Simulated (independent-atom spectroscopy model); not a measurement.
**X-ray reflectivity of La₂O₃ / InP**

Model calculation of the specular X-ray reflectivity by Parratt recursion with Névot-Croce roughness and Henke factors; no beam divergence or background; θ is the grazing angle of incidence, not 2θ. Photon energy 17479.3 eV; layers from the top.

```csv
layer,density (g/cm³),thickness (nm),roughness of its top (nm)
La₂O₃,6.33,1.71,0.38
InP,4.81,substrate,0.57
```

| θ (°) | log₁₀ R |
| --- | --- |
| 0.1 | -0.03 |
| 0.15 | -0.74 |
| 0.2 | -1.54 |
| 0.25 | -1.98 |
| 0.3 | -2.30 |
| 0.35 | -2.57 |
| 0.4 | -2.81 |
| 0.45 | -3.02 |
| 0.5 | -3.22 |
| 0.55 | -3.41 |
| 0.6 | -3.60 |
| 0.65 | -3.79 |
| 0.7 | -3.98 |
| 0.75 | -4.17 |
| 0.8 | -4.35 |
| 0.85 | -4.54 |
| 0.9 | -4.72 |
| 0.95 | -4.89 |
| 1 | -5.06 |
| 1.05 | -5.23 |
| 1.1 | -5.38 |
| 1.15 | -5.53 |
| 1.2 | -5.67 |
| 1.25 | -5.81 |
| 1.3 | -5.94 |
| 1.35 | -6.08 |
| 1.4 | -6.21 |
| 1.45 | -6.35 |
| 1.5 | -6.49 |
| 1.55 | -6.63 |
| 1.6 | -6.78 |
| 1.65 | -6.92 |
| 1.7 | -7.08 |
| 1.75 | -7.23 |
| 1.8 | -7.39 |
| 1.85 | -7.55 |
| 1.9 | -7.71 |
| 1.95 | -7.87 |
| 2 | -8.04 |
| 2.05 | -8.20 |
| 2.1 | -8.37 |
| 2.15 | -8.54 |
| 2.2 | -8.71 |
| 2.25 | -8.88 |

The reflectivity stays below one half from 0.15° on. Away from its ends the grid shows no minima deeper than 0.02 in log₁₀ R, and log₁₀ R is -8.9 at 2.25°.
